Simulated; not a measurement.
Given:

Rb$_{3}$NaW$_{2}$O$_{8}$:
```
Rb3NaW2O8
1.0
    6.14830     0.00000     0.00000
   -3.07415     5.32458     0.00000
    0.00000     0.00000     7.90222
Rb Na W O
3 1 2 8
Cartesian
  0.00000   0.00000   3.95111
  3.07415   1.77486   1.24788
  0.00000   3.54972   6.65435
  0.00000   0.00000   0.00000
  3.07415   1.77486   5.70591
  0.00000   3.54972   2.19632
  3.07415   3.43860   6.35338
  0.00000   1.88598   1.54885
  1.63331   0.94299   6.35338
  1.44084   4.38159   1.54885
  4.51499   0.94299   6.35338
 -1.44084   4.38159   1.54885
  3.07415   1.77486   3.93615
  0.00000   3.54972   3.96608
```

This is the r²SCAN-relaxed structure.

Problem. All from plane-wave PAW r²SCAN, unless another level is named. Predict the Bader charges.

Solution. Rb +0.87 to +0.90, Na +0.90, W +2.87, O -1.17 to -1.14 e.

Space group P-3m1. The first step of the workflow began from a Materials Project structure, measured or hypothetical; the Crystallography Open Database copy checked does not list it. Its standing as an ambient phase is unchecked. Symmetry was held in the r²SCAN relaxation; its stability against distortions is not shown here. The run is not spin-polarised. No Hubbard U is applied. Spin–orbit coupling is left out wherever it is not named.

Potentials: the later of the program's two PAW sets.
